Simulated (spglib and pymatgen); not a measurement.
```
CELL_PARAMETERS angstrom
      4.15291     0.00000     0.00000
     -2.07646     3.59653     0.00000
      0.00000     0.00000     4.79882
ATOMIC_POSITIONS crystal
  Ca 0.33333 0.66667 0.00001
  Ga 0.00000 0.00000 0.56511
  Ge 0.66667 0.33333 0.42438
  H  0.00000 0.00000 0.92930
```

Task: Give the reciprocal lattice vectors (with 2π) and the volume of the Brillouin zone.

Result: rows in 1/Å:
```
1.5130  0.8735  0.0000
0.0000  1.7470  0.0000
0.0000  0.0000  1.3093
```

Zone volume 3.461 Å⁻³.

Task: How many irreducible k-points remain of a Γ-centred 6×6×5 mesh, with time reversal?

Result: 27 of 180.

Coordinates from mp-1018093 of the Materials Project (computed, not measured). Worked out with spglib and pymatgen to 0.01 Å.
